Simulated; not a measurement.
PNO:
```cif
data_N4O4P4
_chemical_formula_sum 'P4 N4 O4'
_space_group_name_H-M_alt 'I212121'
_space_group_IT_number 24
_space_group_name_Hall 'I 2b 2c'
_cell_length_a 4.44615
_cell_length_b 4.77304
_cell_length_c 7.02454
_cell_angle_alpha 90.000
_cell_angle_beta 90.000
_cell_angle_gamma 90.000
loop_
_atom_site_label
_atom_site_type_symbol
_atom_site_symmetry_multiplicity
_atom_site_Wyckoff_symbol
_atom_site_fract_x
_atom_site_fract_y
_atom_site_fract_z
_atom_site_occupancy
P1 P 4 c 0.00000 0.25000 0.63905 1
N1 N 4 a 0.35552 0.00000 0.25000 1
O1 O 4 b 0.25000 0.62469 0.00000 1
```
(The calculation used a cell of 6 atoms; values per cell refer to that cell.)

Relaxed at zero pressure with DFT-r²SCAN with PAW potentials.

**Question.** The volume is raised by 6 % and shape and atoms relax at that volume. What pressure results, and how do the axes share the change?

**Answer.** -2.9 GPa; a 2.8 %, b 2.6 %, c 0.4 %; the energy rises by 7 meV/atom.

**Question.** The gap sampled on the k-mesh is 5.83 eV before. And after?

**Answer.** 5.81 eV.

**Question.** Give the new structure.

**Answer.** 
Space group I2₁2₁2₁ (No. 24); a = 4.5712 Å, b = 4.8992 Å, c = 7.0558 Å, α = 90.00°, β = 90.00°, γ = 90.00°

```csv
atom,site,symmetry,x,y,z
P,4c,..2,0.0000,0.2500,0.6391
N,4a,2..,0.3737,0.0000,0.2500
O,4b,.2.,0.2500,0.6396,0.0000
```

The phase is kept; no other phase was compared at this pressure.

Space group I2_12_12_1. The first step of the workflow began from a Materials Project structure, measured or hypothetical; the Crystallography Open Database copy checked does not list it. Whether it is the stable phase at ambient conditions was not checked. The cell was relaxed with r²SCAN under the symmetry of its start; its stability against distortions is not shown here.

Potentials: the later of the program's two PAW sets.
